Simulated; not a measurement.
SiGeO3:
```yaml
crystal:
  lattice:
    - [3.40845, 0.00000, 0.00000]
    - [0.00000, 3.40845, 0.00000]
    - [0.00000, 0.00000, 4.40450]
  atoms:
    - { symbol: Si, position: [0.50000, 0.50000, 0.60396] }
    - { symbol: Ge, position: [0.00000, 0.00000, 0.15277] }
    - { symbol: O, position: [0.00000, 0.50000, 0.48271] }
    - { symbol: O, position: [0.50000, 0.00000, 0.48271] }
    - { symbol: O, position: [0.50000, 0.50000, 0.96804] }
```

DFT-r²SCAN+D4 with PAW potentials gives a gap of 2.27 eV without spin–orbit coupling, maximum at X, minimum at Z.

What happens when spin–orbit coupling is switched on?

The gap barely changes, going from 2.267 to 2.263 eV; maximum at X, minimum at Z.

Give the electron effective mass with spin–orbit coupling.

0.35, 0.48, 0.48 mₑ (principal values).

Give the hole effective mass with spin–orbit coupling.

0.30, 0.50, 1.8 mₑ (principal values).

Space group P4mm. The start of the workflow was typed in or built on a structure type; neither database checked (COD, Materials Project) lists it. Whether it is the stable phase at ambient conditions was not checked. Symmetry was held in the r²SCAN+D4 relaxation; whether a distortion lowers the energy is not shown.

Potentials: the earlier of the program's two PAW sets. The files were generated under PBE; for other functionals the program regenerates the frozen cores, and for LDA and PBEsol the local potential too.
